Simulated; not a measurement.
**KClO$_{2}$ from LDA upwards**

The starting cell is an entry of the Crystallography Open Database, a measured cell (2005, 293 K):

```xyz
8
Lattice="3.0723 -3.1899 0.0000 3.0723 3.1899 0.0000 0.0000 0.0000 7.3755" Properties=species:S:1:pos:R:3 pbc="T T T"
K     0.0000    0.0000    0.0000
K     0.0000    0.0000    3.6877
Cl    3.0723   -0.2003    1.8439
Cl    3.0723    0.2003    5.5316
O     1.8047   -1.1184    1.8439
O     4.3399    1.1184    5.5316
O     1.8047    1.1184    5.5316
O     4.3399   -1.1184    1.8439
```

Atoms and cell were relaxed at zero pressure with plane-wave PAW DFT (one set of PAW datasets, made under PBE, for all functionals; 420 eV, r2SCAN 500 eV; 6×6×4 Γ-centred mesh, fermi-dirac occupations of width 0.020 eV; no spin polarisation, no spin-orbit coupling, no dispersion correction), keeping the symmetry (Cmcm, No. 63).

Task: Which functional gives the smallest cell, and how wide is the spread?

Result: The relaxed conventional cells:

```csv
functional,a (Å),b (Å),c (Å),volume (Å³/atom),formation energy (eV/atom)
LDA,5.976,6.053,7.074,15.99,-0.992
PBEsol,6.079,6.363,7.379,17.84,-0.767
PBE,6.188,6.652,7.594,19.54,-0.691
r2SCAN,6.148,6.329,7.338,17.84,-0.771
the entry,6.145,6.380,7.375,18.07,–
```

LDA gives the smallest volume and PBE the largest, 22.2 % more, the usual order, since LDA overbinds and PBE's gradient terms loosen the lattice. Against the entry's volume: LDA -11.5 %, PBEsol -1.3 %, PBE +8.1 %, r2SCAN -1.3 %; r2SCAN and PBEsol come about as near. The axis b stretches most from LDA to PBE (9.9 %), so it is the softest direction. The formation energies span 0.30 eV an atom, lowest under LDA.

Caveats: each relaxation keeps the start's symmetry, so a distorted cell may lie lower; computed cells are at 0 K with fixed nuclei, while the entry holds thermal expansion, often some tenths of a per cent in volume and more in soft crystals; formation energies are at zero smearing against the elements' usual phases under the same functional, gases as free molecules, uncorrected.

Time and hardware: 5 timed runs behind this (inputs of 8 atoms) took 32 to 53 s of wall time each (median 46 s), on 2 threads of Intel Xeon Platinum 8375C (Ice Lake). Launch command: `dft run input.yaml --threads 2 --pin off --max-ram 5632MiB --backend cpu --events-out ev --progress --plain --runs-dir out`. The hosts were shared with other jobs. The program was a development build.
